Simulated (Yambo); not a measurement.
Yambo run on Rb₂Te (anti-fluorite, space group Fm-3m, No. 225). The wavefunctions come from this Quantum ESPRESSO step (PBE, PseudoDojo stringent norm-conserving files, scalar-relativistic):

```
&CONTROL
  calculation = 'nscf'
  pseudo_dir = './pseudo'
  outdir = './out'
/
&SYSTEM
  ibrav = 0
  nat = 3
  ntyp = 2
  ecutwfc = 106.6
  ecutrho = 426.4
  occupations = 'fixed'
  force_symmorphic = .true.
  nbnd = 673
/
&ELECTRONS
  conv_thr = 3.0000000000000004e-09
  diago_full_acc = .true.
  diago_thr_init = 1e-08
/
ATOMIC_SPECIES
Rb 85.4678 Rb.upf
Te 127.6000 Te.upf
CELL_PARAMETERS angstrom
  0.000000000000   4.214827744000   4.214827744000
  4.214827744000   0.000000000000   4.214827744000
  4.214827744000   4.214827744000   0.000000000000
ATOMIC_POSITIONS crystal
Rb   0.250000000000   0.250000000000   0.250000000000
Rb   0.750000000000   0.750000000000   0.750000000000
Te   0.000000000000   0.000000000000   0.000000000000
K_POINTS automatic
2 2 2 0 0 0
```

Yambo input:

```
rim_cut
gw0
dyson
el_el_corr
HF_and_locXC
ppa
em1d
RandQpts= 1000000
RandGvec= 1 Ry
EXXRLvcs= 106.6 Ry
VXCRLvcs= 426.4 Ry
Chimod= "HARTREE"
% BndsRnXp
 5 | 672 |
%
NGsBlkXp= 15 Ry
% LongDrXp
 1.0 | 1.0 | 1.0 |
%
PPAPntXp= 27.2114 eV
% GbndRnge
 1 | 672 |
%
GTermKind= "BG"
DysSolver= "n"
ExtendOut
% QPkrange
 1 | 1 | 21 | 22 |
 2 | 2 | 21 | 22 |
 3 | 3 | 21 | 22 |
%
```

k points by index: 1 = Γ, 2 = L, 3 = X.

The o-*.qp file then holds:

```
#    K-point    Band    Eo [eV]    E [eV]    E-Eo [eV]    Vxc [eV]    Vnlxc [eV]    Sc|Eo [eV]    Sc|E [eV]    dSc/dw|Eo [eV]    Re(Z)    Im(Z)
#
    1    21    -0.241744    -1.632196    -1.390451    -10.93591    -13.48408    0.820217    1.157725    -6.604493    0.804689    -0.001631
    1    22    1.988249    2.080805    0.092556    -6.065545    -2.904284    -3.051614    -3.068705    -5.017471    0.844315    -0.001389
    2    21    -0.097513    -1.486827    -1.389313    -11.26214    -13.81068    0.821146    1.159225    -6.621068    0.804295    -0.001612
    2    22    3.920464    4.216197    0.295733    -6.862439    -3.209721    -3.299329    -3.356985    -5.302507    0.836913    -0.001447
    3    21    0.000000    -1.398750    -1.398750    -11.43597    -13.98694    0.812270    1.152228    -6.612957    0.804488    -0.001598
    3    22    3.018373    3.046496    0.028123    -5.246337    -2.280219    -2.932862    -2.937994    -4.941988    0.846297    -0.001385
```
(The two width columns are left out.) Convergence of these settings isn't established.

Spin-orbit coupling is not included.

Geometry relaxed with PBEsol.

The structure is a Materials Project entry; no match was found in the copy of COD used, and its stability was not checked.
